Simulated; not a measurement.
Calculated ²⁰¹Hg nuclear quadrupole resonance for CdHg4C6S6Br4N6

Cell: a structure deposited in the COD whose atoms were relaxed with PBE, the cell held.

Space group Fmm2 (No. 42); a = 18.4636, b = 22.3222, c = 6.3678 Å.

```
site  Wyckoff  site symmetry       x       y       z
  Cd       4a            mm2  0.5000  0.5000  0.0340
  Hg      16e              1  0.6528  0.6905  0.5029
  C6      16e              1  0.6270  0.5724  0.7298
 C10       8c            m..  0.5000  0.6183  0.3681
 S12      16e              1  0.6862  0.5853  0.5385
 S16       8c            m..  0.5000  0.6856  0.4764
  Br      16e              1  0.6575  0.8039  0.5247
 N22       8c            m..  0.5000  0.4297  0.2939
 N24      16e              1  0.5865  0.5622  0.8665
```

One atom of each set is listed; the run and its k-mesh use a cell of 27 atoms with edges of 11.61, 9.77, 14.48 Å.

All values are calculated (DFT, PBE, plane waves and PAW, scalar-relativistic, 420 eV cutoff, Γ-centred 5×5×5 k-points, Fermi–Dirac smearing 0.02 eV), not measured.

²⁰¹Hg: I = 3/2, Q = 387.0 mb (year-2017 value). Static lattice, zero field.

Problem. Predict the zero-field ²⁰¹Hg lines of each site.

Solution. For I = 3/2 there is one line, ν = (|C_Q|/2)(1 + η²/3)^½.

```json
{"site": "Hg", "atoms": "4", "V_zz (10²¹ V/m²)": "-35.4", "C_Q (MHz)": "-331", "η": "0.46", "line frequencies (MHz)": "171.3"}
```

At Hg V_zz points along its shortest bond, to S (within 8°).

Spin–orbit coupling is left out, which by the program's warning shifts gradients at and beside heavy atoms such as Hg by some per cent, and by up to a factor of two. The database positions were far from equilibrium, so the relaxed structure may not be the compound's real one.

The relaxation (10 steps) took 19 min of wall time (37 min of CPU time) and 2.7 GiB at its peak, on 2 threads of Intel Xeon Platinum 8259CL CPU @ 2.50GHz (Skylake/Cascade Lake) (x86_64; 48 cores open to the job, memory cap 5.0 GiB, no GPU), a shared host with a load of 0.6 a core.
